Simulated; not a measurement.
SbSI (space group Pnma)

```cif
data_I4S4Sb4
_chemical_formula_sum 'Sb4 S4 I4'
_space_group_name_H-M_alt 'Pnma'
_space_group_IT_number 62
_space_group_name_Hall '-P 2ac 2n'
_cell_length_a 8.88361
_cell_length_b 4.10999
_cell_length_c 10.49392
_cell_angle_alpha 90.000
_cell_angle_beta 90.000
_cell_angle_gamma 90.000
loop_
_space_group_symop_operation_xyz
  'x, y, z'
  '-x, -y, -z'
  '-x+1/2, -y, z+1/2'
  'x+1/2, y, -z+1/2'
  'x+1/2, -y+1/2, -z+1/2'
  '-x+1/2, y+1/2, z+1/2'
  '-x, y+1/2, -z'
  'x, -y+1/2, z'
loop_
_atom_site_label
_atom_site_type_symbol
_atom_site_symmetry_multiplicity
_atom_site_Wyckoff_symbol
_atom_site_fract_x
_atom_site_fract_y
_atom_site_fract_z
_atom_site_occupancy
Sb1 Sb 4 c 0.10741 0.75000 0.12450 1
S1 S 4 c 0.15202 0.25000 0.96040 1
I1 I 4 c 0.48455 0.25000 0.17837 1
```

Equation-of-state scan: isotropic scaling of the cell above, V₀ being its volume. The atoms relax within the cell's symmetry.

Calculation: r2SCAN (plane waves to 500 eV, PAW, scalar-relativistic). k mesh 3×7×3 (Γ-centred), Fermi-Dirac smearing 0.05 eV. The energy includes the smearing's −TS. Compression counts positive. With the shape held, the modulus is that of even scaling; a crystal free to change shape is softer. SbSI was relaxed with its symmetry unable to fall. Spin-orbit coupling is left out, though I and Sb are heavy. The zero of ΔE is the relaxed starting cell.

| V/V₀ | ΔE (meV/atom) | P (GPa) |
|---|---|---|
| 0.940 | 6.7 | 1.22 |
| 0.955 | 3.6 | 0.85 |
| 0.970 | 1.5 | 0.54 |
| 0.985 | 0.4 | 0.25 |
| 1.000 | 0.0 | 0.00 |
| 1.015 | 0.3 | -0.22 |
| 1.030 | 1.3 | -0.41 |
| 1.045 | 2.8 | -0.57 |
| 1.060 | 4.8 | -0.72 |

What the scan shows:

The pressure at the smallest volume is 1.22 GPa, the energy cost of the largest compression is 6.7 meV/atom and the energy cost of the largest expansion is 4.8 meV/atom. The bulk modulus at fixed cell shape B₀ (third-order Birch-Murnaghan fit) is 15.7 GPa and the pressure derivative B₀′ (fit) is 7.5. The equilibrium volume of the fit comes out as 31.93 Å³/atom and the pressure for 5 % compression (fit) comes out as 1.0 GPa.

(A scan under strain: stresses follow from slopes of the energy per volume, elastic moduli from its curvatures.)
